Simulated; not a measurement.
TiNi$_{3}$: computed property card

TiNi₃:
```cif
data_Ni6Ti2
_chemical_formula_sum 'Ni6 Ti2'
_space_group_name_H-M_alt 'P63/mmc'
_space_group_IT_number 194
_space_group_name_Hall '-P 6c 2c'
_cell_length_a 5.05473
_cell_length_b 5.05473
_cell_length_c 4.12325
_cell_angle_alpha 90.000
_cell_angle_beta 90.000
_cell_angle_gamma 120.000
loop_
_atom_site_label
_atom_site_type_symbol
_atom_site_symmetry_multiplicity
_atom_site_Wyckoff_symbol
_atom_site_fract_x
_atom_site_fract_y
_atom_site_fract_z
_atom_site_occupancy
Ni1 Ni 6 h 0.32346 0.16173 0.25000 1
Ti1 Ti 2 c 0.33333 0.66667 0.25000 1
```

Space group P6_3/mmc (No. 194); conventional cell a = 5.055 Å, b = 5.055 Å, c = 4.123 Å, α = 90.00°, β = 90.00°, γ = 120.00°.

Method: the unnamed program at the r²SCAN level (PAW). Structure relaxed to zero pressure with the same functional. Other levels are named where they apply.

**Cell and energy**

| Quantity | Value |
|---|---|
| Volume per atom | 11.40 Å³ |
| Density | 8.15 g/cm³ |
| Formation energy from the elements (no fitted shifts) | -0.45 eV/atom |

**Electronic structure**

| Quantity | Result |
|---|---|
| Electronic character | metallic (no gap) |
| Density of states at the Fermi level | 0.24 states/eV per atom (mean over ±0.08 eV) |

**Magnetism**

| Item | Result |
|---|---|
| Magnetic order | non-magnetic (starting moments vanished) |

**Mechanics**

| Quantity | Result |
|---|---|
| Bulk modulus (Birch–Murnaghan fit) | 213 GPa |
| Pressure derivative B′ | 4.5 |

**Charges**

| Property | Result |
|---|---|
| Bader charges | Ni -0.49, Ti +1.46 e |

The start of the workflow was typed in or built on a structure type; the Crystallography Open Database files this formula in space group No. 194, but the cells were not matched. Whether it is the stable phase at ambient conditions was not checked. The cell was relaxed with r²SCAN under the symmetry of its start; its stability against distortions is not shown here. The workflow began spin-polarised and lost its moments. Axis ratios of metals converge slowly with the k-mesh, so a and c are less sure than the volume. The references are the lowest solids computed at this level, not always the standard phases.

Potentials: the earlier of the program's two PAW sets. The files were generated under PBE; for other functionals the program regenerates the frozen cores, and for LDA and PBEsol the local potential too.
